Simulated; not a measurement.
## Li$_{2}$Pt: settings compared

Run with:

```bash
dft run input.yaml --threads 1 --pin off --max-ram 2560MiB --backend cpu --events-out ev --progress --plain --runs-dir out
```

Input:

```yaml
crystal:
  lattice:
    - [4.1719312, 0.05781107, 0.04950938]
    - [-2.00460241, 3.72672178, 2.74620126]
    - [2.06719701, -3.60823546, 2.63338593]
  atoms:
    - { symbol: Li, position: [0.34623, 0.07197, 0.402018] }
    - { symbol: Li, position: [0.337692, 0.579963, 0.907795] }
    - { symbol: Li, position: [0.630606, 0.441832, 0.086197] }
    - { symbol: Li, position: [0.631133, 0.890585, 0.604416] }
    - { symbol: Pt, position: [0.031508, 0.009911, 0.975737] }
    - { symbol: Pt, position: [0.963312, 0.479618, 0.492968] }
kpoints:
  mp_grid: { grid: [5, 4, 4], shift: [0.0, 0.0, 0.5] }
magnetization:
  spin_polarized: false
scf:
  occupations: { method: fermi_dirac }
hamiltonian:
  pseudopotentials: { kind: paw }
  xc: r2scan
basis:
  ecutwfc: 500
output:
  forces: true
  stress: true
  eigenvalues: true
```

Origin of the cell: a known structure type with other elements, at an estimated volume, so it need not be a known compound.

The smearing width isn't typed, so it takes its default of 0.1 eV.

Output of this run (shortened):

```
Pseudopotentials: kind: paw
Pseudopotential: Li, paw, valence charge 3, recommended cutoff 500 eV (meta_gga), Li.paw
Pseudopotential: Pt, paw, valence charge 18, recommended cutoff 500 eV (meta_gga), Pt.paw
Functional definition: r2SCAN
  exchange = r2scan_x(k0 = k0, k1 = k1, a1 = a1)
  correlation = r2scan_c
Crystal: 6 atoms, lattice volume = 82.892 Å³
Basis set: ecut = 500 eV, 2103 PW (Γ), exchange–correlation on 128×160×144 points (64 copies of the dense FFT grid, shifted against one another)
Bands: 30, of which v1, the nominal top of the filled ones, is band 24 counted from 1 (23 counted from 0)
Symmetry: 1 space group operations
Space group: P1 (ITA 1), of the structure as read, at distance tolerance 4.4e-5 Å
[… 6 lines left out …]
Initial density: superposition of atomic densities (neutral atoms: chi_scale 0, normalization atom), corrected by the library's trained network
Functional: x = r2scan, c = r2scan; τ floored in thin density (d = 2e-4 eV/Å³)
SCF iter   1: F=—  HF=-25897.053232 eV  Δρ=1.33e-2  dr2=1.98e-1  dr2_τ=3.74e-2  defer=1
SCF iter   2: F=—  HF=-25897.125401 eV  Δρ=4.80e-3  dr2=2.44e-2  dr2_τ=4.87e-3  defer=6
SCF iter   3: F=—  HF=-25897.125606 eV  Δρ=2.16e-3  dr2=4.40e-3  dr2_τ=1.11e-4  defer=6
SCF iter   4: F=—  HF=-25897.125872 eV  Δρ=5.44e-4  dr2=2.64e-4  dr2_τ=7.38e-6  defer=6
SCF iter   5: F=—  HF=-25897.125954 eV  Δρ=1.64e-4  dr2=2.26e-5  dr2_τ=2.01e-6  defer=6
SCF iter   6: F=—  HF=-25897.125950 eV  Δρ=6.38e-5  dr2=5.76e-6  dr2_τ=4.64e-7  defer=6
SCF iter   7: F=—  HF=-25897.125950 eV  Δρ=1.18e-5  dr2=1.62e-7  dr2_τ=4.18e-8  defer=6
SCF iter   8: F=-25897.125950 eV  HF=-25897.125950 eV  Δρ=6.49e-6  dr2=5.67e-8  dr2_τ=5.65e-9
SCF 1 converged in 8 iterations: F = -25897.125950 eV  dr2 = 5.67e-8
SCF converged after 8 iterations
Free energy (F): -25897.125950 eV
Harris-Foulkes:  -25897.125950 eV  (|F-HF|=1.44e-8)
Internal energy: -25897.056770 eV  (E = F + TS)
E sigma→0 (E₀):  -25897.091360 eV
Entropy (-TS):   -0.069180 eV (-11.530 meV/atom)
Fermi energy:    9.813956 eV
--- Per-component energies (eV) ---
  E_band       = -1023.196870
  E_kinetic    = 1369.698405
  E_local      = -5410.197753  (includes V_loc(G=0)·N_el)
  E_nonlocal   = 271.342135
  E_hartree    = 2049.554692
  E_xc         = -543.453297
  E_vxc        = -739.284165  (∫ρ·V_xc dr)
  E_paw        = -19048.495305  (= ΣΔE_a)
  E_vpaw       = -662.669046  (= ΣTr[D̂ρ^β])
  E_aug_tail   = -0.000101  (compensation charges beyond the density's cutoff)
  E_vtau       = 48.809813  (kinetic-family band-sum trace: ∫τ·v_τ [+ j·A + Jᵃ·Aᵃ] dr)
  E_ewald      = -4585.042557
  E_core_change = -0.462989  (= ΣΔE_core)
  E_smearing   = -0.069180  (= −TS)
  Σ components = -25897.125950   (vs F -25897.125950, Δ=0.00e0)
--- Forces (eV/Å), atoms counted from 1 ---
  atom   1  Li    -0.342093     0.079315    -0.019959
  atom   2  Li    -0.694538    -0.138136    -0.084423
  atom   3  Li     0.752182    -0.229414    -0.110201
  atom   4  Li     0.374898     0.542936     0.067102
  atom   5  Pt    -0.468830    -0.495908    -0.148988
  atom   6  Pt     0.378422     0.241195     0.296473
  max |Σ_I F_I| component: 3.99e-5 eV/Å
--- Stress (GPa, compression-positive) ---
        0.341547      -1.931594      -0.763060
       -1.931594      -0.529319      -1.075088
       -0.763060      -1.075088      -5.785589
  P = ⅓ Tr σ = -1.9911 GPa (-19.911 kbar)
```

The same input was run again with these changes:

1. `scf.mixing.preconditioner` default → ldos; `magnetization` { spin_polarized: false } → { spin_polarized: true } (starts: small); typed moments: Li1 0.2, Li2 0.2, Li3 0.2, Li4 0.2, Pt5 0.2, Pt6 0.2
2. `kpoints.mp_grid.shift` [0.0, 0.0, 0.5] → [0.5, 0.5, 0.5]; `scf.convergence.dr2_threshold` default → 1.0e-11; `scf.occupations.method` fermi_dirac → gaussian; `scf.occupations.width` default → 0.01
3. `scf.mixing.algorithm` default → broyden; `scf.mixing.beta` default → 0.1
4. `scf.max_iter` default → 3

```csv
run,end,SCF iterations,P (GPa),max force component (eV/Å),moment (μB),ΔE(σ→0) (meV/atom)
base,converged,8,-1.99,0.752,–,0
1,converged,15,-1.99,0.752,0.00,0.00
2,converged,12,-1.85,0.758,–,-12.16
3,converged,15,-1.99,0.752,–,0.00
4,SCF not converged,3,–,–,–,–
```

Energies are compared only where functional, datasets, charge and starting cell are the same.

Caveats of the base run: no moments, though an odd count or open d shells may carry them; no spin-orbit coupling, though heavy elements are present; the k mesh is coarse if the cell is a metal.

Run 1: a starting moment was lost.

The base run ran for 28 s on 1 thread of AMD EPYC 7R43 64-Core Processor (Zen 3), on a shared host, peak memory 0.57 GiB, from the program's own first density.
